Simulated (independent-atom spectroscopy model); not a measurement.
**CaGaSiH: microprobe k-ratios**

Material: CaGaSiH, density 3.341 g/cm³ (from a cell in the Crystallography Open Database). Simulated microprobe data: single-scattering Monte Carlo (8000 tracks, Dirac elastic cross sections, Joy-Luo stopping), k-ratios against notional pure-element standards, absorption on the way out, no fluorescence or Coster-Kronig feeding. H to Be give no line.

Beam 15 keV at normal incidence, take-off angle 40°.

```
 line  mass share (%)  k-ratio  k / mass fraction  escaping fraction  mean depth (nm)
Ca Kα            28.9    0.285               0.99               0.91              460
Ga Lα            50.2    0.393               0.78               0.60              540
Si Kα            20.2    0.143               0.71               0.59              520
```

Run: 0.83 s of CPU time on 1 thread of Intel(R) Xeon(R) Processor @ 2.60GHz (shared host), peak memory 0.87 GiB. The time includes the standards where they had not yet been cached.
